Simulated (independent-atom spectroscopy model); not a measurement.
Line intensities are computed for a thin foil, without absorption or detector efficiency. Only a fixed set of main lines is modelled (Kα, Kβ; from Sc Lℓ, Lη, Lα, Lβ1-4,6,15, Lγ1-3; from Gd Mα and Mβ, which are rough), and Siegbahn partners within 80 eV are merged at their weighted mean. Lines under 0.5 % are left out. Conditions: 200 keV beam, spectrum up to 10 keV.

**Question.** Every element of the compound shows at least one peak. Which elements are present, and in what ratio?

```
energy (keV)  relative intensity
       1.522               100.0
       1.570                25.9
       2.503                 2.3
       2.660                0.70
       2.767                 1.1
       2.838                62.6
       2.990                23.3
       3.062                 5.4
       3.133                30.6
       3.172                 5.1
       3.317                11.8
       3.329                 1.9
       3.389                 3.0
       3.528                 3.1
       3.553                0.94
       3.718                 1.2
       3.951                0.56
       6.545                 2.7
       7.411                59.9
       7.580                0.67
       8.313                 4.9
       8.402                25.1
       8.456                0.63
       8.537                 6.5
       8.757                10.2
       9.780                 4.5
```

In this model the signal per atom, relative to the largest, is 1.00 for the peak at 1.522, 0.626 for the peak at 2.838, 0.613 for the peak at 3.133.

**Answer.** Yb₂CdPd₂. Assignments: 1.522 Yb Mα1,2, 1.570 Yb Mβ, 2.503 Pd Lℓ, 2.660 Pd Lη, 2.767 Cd Lℓ, 2.838 Pd Lα1,2, 2.990 Pd Lβ1, 3.062 Pd Lβ3,4, 3.133 Cd Lα1,2, 3.172 Pd Lβ2,15, 3.317 Cd Lβ1, 3.329 Pd Lγ1, 3.389 Cd Lβ3,4, 3.528 Cd Lβ2,15, 3.553 Pd Lγ2,3, 3.718 Cd Lγ1, 3.951 Cd Lγ2,3, 6.545 Yb Lℓ, 7.411 Yb Lα1,2, 7.580 Yb Lη, 8.313 Yb Lβ4, 8.402 Yb Lβ1, 8.456 Yb Lβ6, 8.537 Yb Lβ3, 8.757 Yb Lβ2,15, 9.780 Yb Lγ1. Intensity over signal per atom gives Yb 100.0/1.00 ≈ 100, Pd 62.6/0.626 ≈ 100, Cd 30.6/0.613 ≈ 50, in the ratio 2 : 2 : 1.
